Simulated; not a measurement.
The start is a database structure of RbAlF4 (Materials Project). A full variable-cell relaxation at zero pressure is run with r2SCAN (plane waves to 500 eV, PAW, scalar-relativistic). The first steps use a coarse 4×4×3 k-mesh.

Input geometry:
```yaml
crystal:
  lattice:
    - [5.09112, 0.00000, 0.00000]
    - [0.00000, 5.09112, 0.00000]
    - [0.00000, 0.00000, 6.28804]
  atoms:
    - { symbol: Rb, position: [0.50000, 0.00000, 0.50000] }
    - { symbol: Rb, position: [0.00000, 0.50000, 0.50000] }
    - { symbol: Al, position: [0.50000, 0.50000, 0.00000] }
    - { symbol: Al, position: [0.00000, 0.00000, 0.00000] }
    - { symbol: F, position: [0.50000, 0.50000, 0.28072] }
    - { symbol: F, position: [0.50000, 0.50000, 0.71928] }
    - { symbol: F, position: [0.00000, 0.00000, 0.71928] }
    - { symbol: F, position: [0.00000, 0.00000, 0.28072] }
    - { symbol: F, position: [0.20222, 0.70222, 0.00000] }
    - { symbol: F, position: [0.79778, 0.29778, 0.00000] }
    - { symbol: F, position: [0.29778, 0.20222, 0.00000] }
    - { symbol: F, position: [0.70222, 0.79778, 0.00000] }
```

By how much does the energy per atom fall from start to end?

Under 1 meV/atom.

How does the volume per atom move from start to end?

+0.8 %, from 13.58 to 13.69 Å³/atom.

How do the shortest distances between atoms change?

The closest pairs of elements (up to four, under 3.6 Å), start → end: Al–F 1.77 → 1.76 Å; F–F 2.54 → 2.55 Å; F–Rb 2.90 → 2.91 Å; Rb–Rb 3.60 → 3.61 Å.

Is the relaxed structure metallic? Give its gap.

8.19 eV, indirect (valence top at Z, conduction bottom at Γ) (no spin-orbit coupling).

Write out the relaxed structure.


```cif
data_Al2F8Rb2
_chemical_formula_sum 'Rb2 Al2 F8'
_space_group_name_H-M_alt 'P4/mbm'
_space_group_IT_number 127
_space_group_name_Hall '-P 4 2ab'
_cell_length_a 5.11200
_cell_length_b 5.11200
_cell_length_c 6.28759
_cell_angle_alpha 90.000
_cell_angle_beta 90.000
_cell_angle_gamma 90.000
loop_
_atom_site_label
_atom_site_type_symbol
_atom_site_symmetry_multiplicity
_atom_site_Wyckoff_symbol
_atom_site_fract_x
_atom_site_fract_y
_atom_site_fract_z
_atom_site_occupancy
Rb1 Rb 2 c 0.00000 0.50000 0.50000 1
Al1 Al 2 a 0.00000 0.00000 0.00000 1
F1 F 4 e 0.00000 0.00000 0.28036 1
F2 F 4 g 0.29469 0.20531 0.00000 1
```

The space group stays P4/mbm (No. 127) (the run could not lower it), with 12 atoms in the primitive cell. Final values are on a 5×5×4 k-mesh of the relaxed cell. No spin polarisation in the result.

The run could not lose the symmetry of its start.
